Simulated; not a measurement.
Input:

Input:
```yaml
crystal:
  lattice:
    - [3.6423264061, 0.0, 0.0]
    - [0.0, 3.6423264061, 0.0]
    - [0.0, 0.0, 3.6423264061]
  atoms:
    - { symbol: Lu, position: [0.5, 0.5, 0.5] }
    - { symbol: Cd, position: [0.0, 0.0, 0.0] }
kpoints:
  mp_grid: { grid: [11, 11, 11] }
  band_path:
    path:
      - [[0.0, 0.0, 0.0], [0.0, 0.5, 0.0], [0.5, 0.5, 0.0], [0.0, 0.0, 0.0], [0.5, 0.5, 0.5], [0.0, 0.5, 0.0]]  # Γ-X-M-Γ-R-X
      - [[0.5, 0.5, 0.5], [0.5, 0.5, 0.0]]  # R-M
    npoints: 18
hamiltonian:
  xc: r2scan
  pseudopotentials: { kind: paw }
scf:
  n_extra_bands: 8
  convergence: { dr2_threshold: 0.0000000001 }
  occupations: { method: gaussian, width: 0.1 }
checkpoint: { write: metal.run }
output:
  forces: true
  stress: true
  eigenvalues: true
  cutoff_correction: 700 eV
  dos:
    e_range: [-15.0, 12.0]
    de: 0.05
    nscf_kmesh: { grid: [17, 17, 17] }
    projected: { site_lists: { cell: [Cd, Lu] } }
```

Output (shortened):

```
Lu: projections on atomic orbitals take those of the free atom [Kr 4d10] 4f14 5s2 5p6 5d1 6s2, of charge +0.00 (hamiltonian.pseudopotentials.projection_atoms) …
Pseudopotential: Lu, paw, valence charge 25
Pseudopotential: Cd, paw, valence charge 20
Functional definition: r2SCAN
Crystal: 2 atoms, lattice volume = 48.321 Å³
Basis set: ecut = 500 eV, 1237 PW (Γ), exchange–correlation on 108×108×108 points (64 copies of the dense FFT grid, shifted against one another)
Bands: 31, of which v1, the nominal top of the filled ones, is band 23 counted from 1 (22 counted from 0)
Symmetry: 48 space group operations
Space group: Pm-3m (ITA 221), of the structure as read, at distance tolerance 3.6e-5 Å
k-points: 56 of 1331
SCF iter   1: F=—  HF=-23012.563700 eV  |F-HF|=—  |Δ(HF+E_count)|=         —  Δρ=8.56e-3  dr2=2.29e-2  dr2_τ=1.65e-2  ethr=1.77e-3  ⟨swp⟩=5.1  Hψ=8384  notcnv=0
preconditioner: auto → Kerker (q_TF=auto, 2.696 Å⁻¹)
SCF iter   2: F=—  HF=-23012.563165 eV  |F-HF|=—  |Δ(HF+E_count)|=   5.35e-4  Δρ=5.63e-3  dr2=1.26e-2  dr2_τ=2.98e-3  ethr=5.08e-5  ⟨swp⟩=3.0  Hψ=4983  notcnv=0  defer=145
SCF iter   3: F=—  HF=-23012.553477 eV  |F-HF|=—  |Δ(HF+E_count)|=   9.69e-3  Δρ=3.40e-3  dr2=5.51e-3  dr2_τ=3.04e-4  ethr=2.79e-5  ⟨swp⟩=2.0  Hψ=3165  notcnv=0  defer=145
SCF iter   4: F=—  HF=-23012.553103 eV  |F-HF|=—  |Δ(HF+E_count)|=   3.75e-4  Δρ=7.26e-4  dr2=2.14e-4  dr2_τ=3.46e-5  ethr=1.22e-5  ⟨swp⟩=2.0  Hψ=2947  notcnv=0  defer=145
SCF iter   5: F=—  HF=-23012.553129 eV  |F-HF|=—  |Δ(HF+E_count)|=   2.63e-5  Δρ=2.14e-4  dr2=5.28e-5  dr2_τ=9.90e-7  ethr=4.77e-7  ⟨swp⟩=2.2  Hψ=2737  notcnv=0  defer=145
SCF iter   6: F=—  HF=-23012.553118 eV  |F-HF|=—  |Δ(HF+E_count)|=   1.06e-5  Δρ=5.03e-5  dr2=7.40e-7  dr2_τ=1.90e-7  ethr=1.17e-7  ⟨swp⟩=2.0  Hψ=2647  notcnv=0  defer=145
SCF iter   7: F=—  HF=-23012.553109 eV  |F-HF|=—  |Δ(HF+E_count)|=   9.39e-6  Δρ=1.81e-5  dr2=1.62e-7  dr2_τ=1.31e-8  ethr=1.64e-9  ⟨swp⟩=2.9  Hψ=3282  notcnv=0  defer=145
SCF iter   8: F=—  HF=-23012.553109 eV  |F-HF|=—  |Δ(HF+E_count)|=   1.22e-7  Δρ=8.53e-6  dr2=3.26e-8  dr2_τ=2.34e-9  ethr=3.59e-10  ⟨swp⟩=2.1  Hψ=2622  notcnv=0  defer=145
SCF iter  12: F=-23012.553109 eV  HF=-23012.553109 eV  |F-HF|=7.28e-12  |Δ(HF+E_count)|=  7.28e-12  Δρ=8.21e-8  dr2=2.51e-12  dr2_τ=3.28e-13  ethr=1.00e-12  ⟨swp⟩=5.1  Hψ=6154  notcnv=0
SCF 1 converged in 12 iterations: F = -23012.553109 eV  dr2 = 2.51e-12
NSCF: frozen V_eff on 110 k-points
NSCF: frozen V_eff on 165 k-points
SCF converged after 12 iterations
Free energy (F): -23012.553109 eV
Harris-Foulkes:  -23012.553109 eV  (|F-HF|=7.28e-12)
Internal energy: -23012.548192 eV  (E = F + TS)
E sigma→0 (E₀):  -23012.550651 eV
Entropy (-TS):   -0.004917 eV (-2.458 meV/atom)
Estimated correction to a cutoff of 700 eV: -0.005299 eV
Fermi energy:    14.983398 eV
--- Per-component energies (eV) ---
  E_band       = -403.646044
  E_kinetic    = 923.244864
  E_local      = -9437.361024  (includes V_loc(G=0)·N_el)
  E_nonlocal   = 601.038142
  E_hartree    = 4103.783449
  E_xc         = -383.751419
  E_vxc        = -540.238974  (∫ρ·V_xc dr)
  E_paw        = -11485.693262  (= ΣΔE_a)
  E_vpaw       = -191.820209  (= ΣTr[D̂ρ^β])
  E_aug_tail   = 0.000019  (compensation charges beyond the density's cutoff)
  E_vtau       = 33.924398  (kinetic-family band-sum trace: ∫τ·v_τ [+ j·A + Jᵃ·Aᵃ] dr)
  E_ewald      = -7333.921713
  E_core_change = 0.112752  (= ΣΔE_core)
  E_smearing   = -0.004917  (= −TS)
  E_closure    =  0.000000  (closes the sum)
  Σ components = -23012.553109   (vs F -23012.553109, Δ=0.00e0)
  [band-id]    e_kinetic+e_local+e_nonlocal+2·e_hartree+e_vxc+e_vpaw+e_augmentation_tail+e_vtau = -403.645887   (vs E_band -403.646044, Δ=1.57e-4)
--- Forces (eV/Å), atoms counted from 1 ---
  atom   1  Lu     0.00000000     0.00000000     0.00000000
  atom   2  Cd     0.00000000     0.00000000     0.00000000
  max |Σ_I F_I| component: 0.0 eV/Å
--- Stress (GPa, compression-positive) ---
       -0.000375       0.000000       0.000000
        0.000000      -0.000375       0.000000
        0.000000       0.000000      -0.000375
  P = ⅓ Tr σ = -0.0004 GPa (-0.004 kbar)
--- Band table (eV; the first three rows and the last of 56) ---
  k-point 0: bands = ["-90.7203", "-50.8315", "-50.8315", "-50.8315", "-43.5112", "-13.4614", "-13.4614", "-13.4614", "5.6404", "5.6404", "6.0092", "6.0092", "6.0092", "6.9058", "9.3641", "9.3641", "9.3641", "9.3726", "9.3726", "9.3726", "9.3876", "15.3299", …
  k-point 1: bands = ["-90.7203", "-50.8317", "-50.8315", "-50.8315", "-43.5108", "-13.4747", "-13.4604", "-13.4604", "5.6467", "5.6683", "6.0013", "6.0013", "6.0111", "7.0331", "9.3644", "9.3655", "9.3655", "9.3697", "9.3747", "9.3747", "9.3886", "15.2273", …
  k-point 2: bands = ["-90.7203", "-50.8323", "-50.8315", "-50.8315", "-43.5097", "-13.5102", "-13.4577", "-13.4577", "5.6636", "5.7416", "5.9803", "5.9803", "6.0160", "7.4122", "9.3623", "9.3653", "9.3691", "9.3691", "9.3804", "9.3804", "9.3913", "14.7413", …
  k-point 55: bands = ["-90.7201", "-50.8336", "-50.8336", "-50.8336", "-43.4969", "-13.5840", "-13.5839", "-13.5839", "5.7531", "5.7646", "5.7646", "6.2693", "6.2693", "9.3323", "9.3654", "9.3658", "9.3658", "9.3888", "9.3888", "9.3897", "12.7639", …
```

Cost: very roughly 25 core-seconds on shared cores.

The workflow started from a Materials Project entry (that database holds measured and hypothetical structures alike); the Crystallography Open Database copy checked does not list it. With Lu and Cd taken as one species the cell has the higher symmetry Im-3m, so it may be an ordered model of a mixed-site phase. Its standing as an ambient phase is unchecked. Symmetry was held in the r²SCAN relaxation; whether a distortion lowers the energy is not shown. Spin–orbit coupling is left out wherever it is not named.

Potentials: the later of the program's two PAW sets.

The program is a plane-wave DFT code.
